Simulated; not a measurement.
In DFT-PBE+D3(BJ) with PAW potentials, AlN in the rock salt structure (Fm-3m) relaxes to a = 4.035 Å. Al has 6 nearest neighbours from 2.02 Å (octahedral); N has 6 nearest neighbours from 2.02 Å (octahedral). Against the elements it lies at -1.34 eV/atom, with no fitted shifts.

It is gapped at this level: 4.69 eV (indirect). The valence maximum lies at Γ and the conduction minimum at X (3 equivalent valleys). The electron mass is 0.34, 0.34, 0.58 mₑ (principal values).

An equation-of-state fit gives a bulk modulus of 265 GPa.

This is a known high-pressure phase of the composition, computed here at zero pressure and temperature. The cell was relaxed with PBE+D3(BJ) under the symmetry of its start; whether a distortion lowers the energy is not shown. The volume moved by -38 % from the start of the relaxation. The references are the lowest solids computed at this level, not always the standard phases (solids in place of the gases).

Potentials: the later of the program's two PAW sets.
